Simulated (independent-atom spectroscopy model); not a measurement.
## Mg₂Al₂Se₅: electron backscattering and penetration

Material: Mg₂Al₂Se₅, density 3.863 g/cm³ (from a DFT-relaxed cell). Simulated by single-scattering Monte Carlo in a thick homogeneous target (6000 tracks per energy, so values carry statistical noise): Dirac partial-wave elastic cross sections of free atoms and continuous slowing down by the Joy-Luo formula, without straggling or secondary electrons. Tracks are followed down to 3 % of the beam energy or 100 eV, whichever is larger.

Input settings:

```yaml
task: "sem"
elements: ["Mg", "Al", "Se"]
counts: [2, 2, 5]
density: 3.863   # g/cm^3
beam_energy: [5, 10, 50]   # keV
tilt: 70   # deg
```

Beam tilt 70° from the normal.

| beam (keV) | backscatter coefficient | mean exit energy / beam energy | depth holding 99 % of tracks (nm) | median deposition depth (nm) | radius holding 90 % of exits (nm) |
| --- | --- | --- | --- | --- | --- |
| 5 | 0.56 | 0.79 | 220 | 51 | 130 |
| 10 | 0.57 | 0.81 | 670 | 170 | 420 |
| 50 | 0.59 | 0.82 | 9800 | 2600 | 6100 |

Run: 1.2 s of CPU time on 1 thread of Intel(R) Xeon(R) Processor @ 2.60GHz (shared host), peak memory 0.87 GiB.
